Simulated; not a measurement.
MoN (rock salt, Fm-3m), a = b = c = 4.3349 Å, α = β = γ = 90.00°; the cell used has 2 atoms.

Relaxed with PBE.

**Question.** Which orbitals make up the states near the Fermi level in PBE (plane waves, PAW)?

**Answer.** Within 0.5 eV of the Fermi level: Mo 4d 85 %, N 2p 12 %. Projections are on Löwdin-orthogonalised atomic valence shells; empty p or d shells of many metals are not among them.

**Question.** Tabulate the density of states.

**Answer.** States/eV per cell of 2 atoms, in 0.25 eV bins, energy from the Fermi level.

| E (eV) | total | Mo 4d | N 2p | N 2s |
|---|---|---|---|---|
| -7.85 | 1.13 | 0.35 | 0.65 | 0.01 |
| -7.60 | 0.93 | 0.28 | 0.55 | 0.01 |
| -7.35 | 1.17 | 0.43 | 0.66 | 0.01 |
| -7.10 | 2.14 | 0.86 | 1.20 | 0.02 |
| -6.85 | 2.59 | 1.00 | 1.50 | 0.03 |
| -6.60 | 3.69 | 1.32 | 2.21 | 0.03 |
| -6.35 | 2.73 | 1.05 | 1.59 | 0.02 |
| -6.10 | 1.60 | 0.70 | 0.85 | 0.01 |
| -5.85 | 1.24 | 0.56 | 0.65 | 0.01 |
| -5.60 | 0.98 | 0.44 | 0.52 | 0.01 |
| -5.35 | 0.74 | 0.30 | 0.43 | 0.00 |
| -5.10 | 0.59 | 0.21 | 0.36 | 0.00 |
| -4.85 | 0.48 | 0.15 | 0.32 | 0.00 |
| -4.60 | 0.34 | 0.09 | 0.24 | 0.00 |
| -4.35 | 0.20 | 0.05 | 0.14 | 0.00 |
| -4.10 | 0.21 | 0.07 | 0.14 | 0.00 |
| -3.85 | 0.25 | 0.11 | 0.13 | 0.00 |
| -3.60 | 0.28 | 0.15 | 0.13 | 0.00 |
| -3.35 | 0.33 | 0.20 | 0.12 | 0.00 |
| -3.10 | 0.40 | 0.26 | 0.13 | 0.00 |
| -2.85 | 0.49 | 0.35 | 0.13 | 0.00 |
| -2.60 | 0.58 | 0.43 | 0.13 | 0.01 |
| -2.35 | 0.62 | 0.47 | 0.14 | 0.01 |
| -2.10 | 0.67 | 0.51 | 0.14 | 0.01 |
| -1.85 | 0.72 | 0.56 | 0.15 | 0.01 |
| -1.60 | 0.79 | 0.61 | 0.15 | 0.01 |
| -1.35 | 0.86 | 0.68 | 0.16 | 0.01 |
| -1.10 | 0.97 | 0.77 | 0.16 | 0.01 |
| -0.85 | 1.16 | 0.94 | 0.18 | 0.02 |
| -0.60 | 1.10 | 0.92 | 0.14 | 0.01 |
| -0.35 | 1.30 | 1.07 | 0.18 | 0.01 |
| -0.10 | 1.59 | 1.34 | 0.21 | 0.02 |
| 0.15 | 1.99 | 1.72 | 0.22 | 0.02 |
| 0.40 | 2.11 | 1.84 | 0.21 | 0.02 |
| 0.65 | 2.13 | 1.76 | 0.31 | 0.02 |
| 0.90 | 2.33 | 1.80 | 0.45 | 0.02 |
| 1.15 | 2.56 | 1.99 | 0.50 | 0.01 |
| 1.40 | 2.67 | 2.34 | 0.28 | 0.02 |
| 1.65 | 0.61 | 0.42 | 0.14 | 0.03 |
| 1.90 | 0.65 | 0.43 | 0.15 | 0.04 |
| 2.15 | 0.74 | 0.47 | 0.16 | 0.07 |
| 2.40 | 0.88 | 0.55 | 0.17 | 0.12 |
| 2.65 | 0.90 | 0.54 | 0.17 | 0.13 |
| 2.90 | 0.84 | 0.49 | 0.17 | 0.12 |
| 3.15 | 1.18 | 0.68 | 0.20 | 0.23 |
| 3.40 | 1.20 | 0.68 | 0.25 | 0.18 |
| 3.65 | 1.09 | 0.60 | 0.26 | 0.14 |
| 3.90 | 0.99 | 0.53 | 0.27 | 0.11 |
| 4.15 | 0.93 | 0.48 | 0.27 | 0.09 |
| 4.40 | 0.89 | 0.44 | 0.28 | 0.07 |
| 4.65 | 0.93 | 0.42 | 0.29 | 0.06 |

A made-up cell: these elements were put on the sites of a structure type; the Crystallography Open Database copy checked does not list it. COD files the formula under space group No. 186, so this cell is another polymorph or a model. Whether it is the stable phase at ambient conditions was not checked. The PBE relaxation kept the symmetry of its start; its stability against distortions is not shown here. The run is not spin-polarised. With an odd number of electrons in the cell and no spin polarisation, the count alone makes it a metal. Scalar-relativistic: spin–orbit coupling is off unless named, which matters more the heavier the elements.

Potentials: the later of the program's two PAW sets.
